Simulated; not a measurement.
A distorted cell of ZrSe₂ (CdI2 type):

```xyz
3
Lattice="3.8674 0.0000 0.0000 -1.9337 3.3493 0.0000 0.0000 0.0000 5.9318" Properties=species:S:1:pos:R:3 pbc="T T T"
Zr     0.0000     0.0000     0.0000
Se     0.0000     2.2329     1.5051
Se     1.9337     1.1164     4.4267
```

Method: r2SCAN+rVV10 (plane waves to 500 eV, PAW, scalar-relativistic). k mesh 10×10×6 (Γ-centred), Fermi-Dirac smearing 0.05 eV. E stands for the smeared free energy. Stress and pressure are positive under compression. As the atoms are clamped, bonds stretch with the cell, which overstates energies and stresses. As the smearing reaches across the gap at some points, the response to shear is sensitive to the k mesh, so small differences along c/a are uncertain. ZrSe2 is run without spin polarisation. ZrSe2 was relaxed with its symmetry unable to fall.

Problem. What is the stress tensor (GPa)?

Solution. 
```
   -1.7      0.0      0.0
    0.0     -1.7      0.0
    0.0      0.0      2.4
```
The pressure, a third of the trace, is -0.3 GPa.

Problem. It is the relaxed cell deformed to V/V₀ = 1.000, (c/a)/(c/a)₀ = 0.940, c along z, fractional positions held. What is its energy relative to the relaxed cell?

Solution. 14 meV/atom.

(A scan under strain: stresses follow from slopes of the energy per volume, elastic moduli from its curvatures.)
